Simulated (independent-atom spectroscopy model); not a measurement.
Simulated microprobe data: single-scattering Monte Carlo (8000 tracks, Dirac elastic cross sections, Joy-Luo stopping), k-ratios against notional pure-element standards, absorption on the way out, no fluorescence or Coster-Kronig feeding. H to Be give no line.

**Question.** At 15 keV and take-off angle 52.5° a compound of density 8.507 g/cm³ gives the k-ratios La Lα 0.249, As Lα 0.198, Pd Lα 0.399. It holds only these elements. What is its simplest formula?

**Answer.** The composition follows by iterating the matrix correction: LaAs₂Pd₂, with mass fractions La 27.7 %, As 29.9 %, Pd 42.4 %. The matrix corrections, mass fraction over k-ratio, are La 1.11, As 1.51, Pd 1.06; the escaping fractions of the generated X-rays are La 0.91, As 0.49, Pd 0.84.

Run: 0.78 s of CPU time on 1 thread of Intel(R) Xeon(R) Processor @ 2.60GHz (shared host), peak memory 0.87 GiB. The time includes the standards where they had not yet been cached.
